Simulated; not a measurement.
Is this NaCuH3 stable against decomposition?

Method: DFT PBE, scalar-relativistic, plane waves, PAW. All cells share a 420 eV cutoff and Γ-centred k meshes spaced at most about 0.3 Å⁻¹ (about 0.25 or finer for metals, 2π included). No spin polarisation.

Formation energies are uncorrected and refer to the elements' standard structures at the same level (H₂ as a molecule).

These are static total energies at zero pressure. With hydrogen, zero-point motion can shift formation energies by some tens of meV/atom.

The competitors are the elements and 3 reference phases of this chemical system (from databases or known types: CuH, NaCu, NaH), relaxed at the same level; other known phases may be missing.

The candidate was reached from: random cell.

```cif
data_structure
_symmetry_space_group_name_H-M 'P4/mmm'
_symmetry_Int_Tables_number 123
_cell_length_a 2.8759
_cell_length_b 2.8759
_cell_length_c 5.3142
_cell_angle_alpha 90.000
_cell_angle_beta 90.000
_cell_angle_gamma 90.000
_cell_volume 43.95
loop_
_atom_site_label
_atom_site_type_symbol
_atom_site_symmetry_multiplicity
_atom_site_Wyckoff_symbol
_atom_site_fract_x
_atom_site_fract_y
_atom_site_fract_z
_atom_site_occupancy
Na1 Na 1 c 0.50000 0.50000 0.00000 1
Cu1 Cu 1 b 0.00000 0.00000 0.50000 1
H1 H 2 g 0.00000 0.00000 0.20396 1
H2 H 1 d 0.50000 0.50000 0.50000 1
```

Question: Where does it stand against these competitors?

Answer: Not stable. Its formation energy is 0.135 eV/atom. The lowest competing mixture at this composition is this:

```tsv
phase	space group	source	share of atoms	ΔE_f (eV/atom)
Cu	-	element	0.2000	-0.0001
H₂ gas	-	element	0.4000	0.000
NaH	Fm-3m (No. 225)	COD	0.4000	-0.196
```

The lowest database cell of Cu (-0.0001) lies slightly below the reference, hence the non-zero entry.

The mixture lies at -0.078 eV/atom, and the candidate lies 0.21 eV/atom above it. The candidate matches no cell in the subsets of the Crystallography Open Database and the Materials Project at hand. Such a cell could exist only far from equilibrium.
